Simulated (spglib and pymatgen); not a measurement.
Space group Fm-3m (No. 225); a = 6.9995 Å, b = 6.9995 Å, c = 6.9995 Å, α = 90.00°, β = 90.00°, γ = 90.00°

```tsv
atom	site	symmetry	x	y	z
Sr	4a	m-3m	0.0000	0.0000	0.0000
Cl	8c	-43m	0.2500	0.2500	0.2500
```

The cell is strained by +3 % along [110]; perpendicular directions and fractional coordinates are kept.

Problem. What space group results, and how do the sites split?

Solution. Orthorhombic, point group mmm (order 8, from 48), Pearson symbol oI6. (No energy is implied.) Sites in one of the equivalent settings:

Space group Immm (No. 71); a = 4.949 Å, b = 5.098 Å, c = 6.999 Å, α = β = γ = 90.00°

| atom | site | symmetry | x | y | z |
|---|---|---|---|---|---|
| Sr | 2a | mmm | 0.0000 | 0.0000 | 0.0000 |
| Cl | 4j | mm2 | 0.0000 | 0.5000 | 0.2500 |

Structure: Materials Project mp-23209, relaxed with DFT. Analysis: spglib and pymatgen, 0.01 Å.
